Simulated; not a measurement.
Relaxed VN (rock salt):

```
VN
1.0
    0.00000     2.05846     2.05846
    2.05846     0.00000     2.05846
    2.05846     2.05846     0.00000
N V
1 1
Direct
  0.00000   0.00000   0.00000
  0.50000   0.50000   0.50000
```

Level of theory: PBE (plane waves to 420 eV, PAW, scalar-relativistic). k mesh 16×16×16 (Γ-centred), Fermi-Dirac smearing 0.05 eV. With partly filled bands, energies and forces of such displacements shift with the k mesh and the smearing. The PAW data are the program's earlier set. VN is run without spin polarisation. VN was relaxed with its symmetry unable to fall.

One atom of the cell was then moved (with its periodic images), all else fixed, and the forces (eV/Å) came out as:

```tsv
atom	Fx	Fy	Fz
N1	-1.843	-1.843	-1.843
V2	1.843	1.843	1.843
```

With two atoms only their relative shift counts; take N1 as fixed.

### Question
Which atom was moved, and by which vector (Å)?

### Answer
V2, by (-0.24, -0.24, -0.24), 0.41 Å in all.

(For displaced atoms, the force is minus the slope of the energy, and its curvature is a force constant, which sets phonon frequencies.)
